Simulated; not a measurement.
According to PBE in a plane-wave PAW code, SnSb in the rock salt structure (Fm-3m) relaxes to a = 6.190 Å. Sn has 6 nearest neighbours from 3.09 Å (octahedral); Sb has 6 nearest neighbours from 3.09 Å (octahedral). Against the elements it lies at 0.008 eV/atom, with no fitted shifts.

Electronic character: metallic (no gap).

The bulk modulus is 51.2 GPa.

The workflow started from an entry of the Crystallography Open Database (COD), which files this formula under 2 space groups. Its standing as an ambient phase is unchecked. The PBE relaxation kept the symmetry of its start; its stability against distortions is not shown here. The references are the lowest solids computed at this level, not always the standard phases. Spin–orbit coupling is left out wherever it is not named.

Potentials: the later of the program's two PAW sets.
